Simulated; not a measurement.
Problem. SrZrO$_{3}$ (cubic perovskite, Pm-3m) is relaxed with plane-wave PAW LDA. What lattice parameters of the conventional cell result?

Solution. a = 4.096 Å.

Problem. Is it a metal or does it have a gap at this level?

Solution. A gap of 3.32 eV, indirect.

The workflow started from a Materials Project entry (that database holds measured and hypothetical structures alike); the Crystallography Open Database files this formula in space group No. 221, but the cells were not matched. Its standing as an ambient phase is unchecked. The cell was relaxed with LDA under the symmetry of its start. At this level the phase is dynamically unstable (imaginary phonons). The run is not spin-polarised. Scalar-relativistic: spin–orbit coupling is off unless named, which matters more the heavier the elements.

Potentials: the later of the program's two PAW sets.
